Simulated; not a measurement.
Relaxed candidate structures of ZnAu:

A. P4/nmm, origin choice 1 (No. 129), tP4, AFLOW prototype AB_tP4_129_c_c (B11, as in TiCu); a = 3.497 Å, b = 3.497 Å, c = 5.489 Å, α = 90.00°, β = 90.00°, γ = 90.00°; Au 2c (0.500, 0.000, 0.157); Zn 2c (0.000, 0.500, 0.358)

B. C2/m (No. 12), mS12; a = 8.304 Å, b = 4.337 Å, c = 5.858 Å, α = 90.00°, β = 93.77°, γ = 90.00°; Au 2c (0.500, 0.500, 0.500); Au 4i (0.192, 0.000, 0.127); Zn 4i (0.330, 0.000, 0.592); Zn 2b (0.000, 0.500, 0.000)

C. I4₁/amd, origin choice 1 (No. 141), tI8; a = 3.8717 Å, b = 3.8717 Å, c = 8.6573 Å, α = 90.00°, β = 90.00°, γ = 90.00°; Au 4a (0.000, 0.000, 0.000); Zn 4b (0.000, 0.000, 0.500)

D. Fm-3m (No. 225), cF8, rock salt type; a = 5.2939 Å, b = 5.2939 Å, c = 5.2939 Å, α = 90.00°, β = 90.00°, γ = 90.00°; Au 4b (0.500, 0.500, 0.500); Zn 4a (0.000, 0.000, 0.000)

**Question.** Put the candidates in order of energy per atom, lowest first, for PBE (plane waves to 420 eV, PAW, scalar-relativistic).

**Answer.** C (reference), A (+0.04 eV/atom), B (+0.07 eV/atom), D (+0.15 eV/atom)

Each run could gain symmetry but not lose that of its start, so entries can be saddle points. All of these are generated cells (placed on structure types, drawn at random, substituted or restacked) that were not matched to a known phase here. Energies are at zero temperature and pressure, without zero-point motion. No spin polarisation in the result.
